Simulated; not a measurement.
Q: Each is relaxed and computed with plane-wave PAW LDA. Which is the only metal?
A) BAs, Pnma (B on 4c, As on 4c)
B) ZnGeP2, chalcopyrite
C) Ge3N4, Fd-3m (Ge on 16c, Ge on 8b, N on 32e)
D) GeAs, I4mm (Ge on 2a, As on 2a)

A: D, GeAs, I4mm (Ge on 2a, As on 2a). GeAs: metal; ZnGeP2: gap 1.00 eV (indirect); BAs: gap 0.38 eV (indirect); Ge3N4: gap 2.15 eV. Typed or built starts, not in the databases checked: BAs, Pnma (B on 4c, As on 4c). Not the usual ambient phases: BAs, Pnma (B on 4c, As on 4c); Ge3N4, Fd-3m (the spinel, a high-pressure form); GeAs, I4mm (a high-pressure form; ambient GeAs is a layered monoclinic semiconductor). All cells were relaxed under the symmetry of their starts (and spin orders); stability against distortions was not tested throughout. Spin–orbit coupling is left out wherever it is not named.

Potentials: the later of the program's two PAW sets.
